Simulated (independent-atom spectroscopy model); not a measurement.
## X-ray reflectivity of Fe / CoSi₂ / GaP / Si

Simulated: specular X-ray reflectivity by Parratt recursion with Névot-Croce roughness and Henke factors; no beam divergence or background; θ is the grazing angle of incidence, not 2θ. Photon energy 17479.3 eV; layers from the top.

```csv
layer,density (g/cm³),thickness (nm),roughness of its top (nm)
Fe,6.7,1.74,0.33
CoSi₂,4.54,49.5,0.5
GaP,3.57,3.47,0.19
Si,2.33,substrate,0.73
```

```
θ (°)  log₁₀ R
 0.06    -0.01
 0.07    -0.01
 0.08    -0.02
 0.09    -0.02
  0.1    -0.02
 0.11    -0.03
 0.12    -0.03
 0.13    -0.05
 0.14    -0.15
 0.15    -0.43
 0.16    -1.15
 0.17    -0.81
 0.18    -1.46
 0.19    -1.13
  0.2    -1.37
 0.21    -1.66
 0.22    -1.43
 0.23    -1.67
 0.24    -1.87
 0.25    -1.71
 0.26    -1.84
 0.27    -2.05
 0.28    -1.98
 0.29    -2.00
  0.3    -2.15
 0.31    -2.22
 0.32    -2.19
 0.33    -2.23
 0.34    -2.34
 0.35    -2.41
 0.36    -2.38
 0.37    -2.40
 0.38    -2.54
 0.39    -2.60
  0.4    -2.51
 0.41    -2.57
 0.42    -2.77
 0.43    -2.74
 0.44    -2.63
 0.45    -2.76
```

The reflectivity stays below one half from 0.15° on. Away from its ends the grid shows 9 minima deeper than 0.02 in log₁₀ R, and log₁₀ R is -2.8 at 0.45°. Above the critical angle this step would barely resolve the fastest fringes.
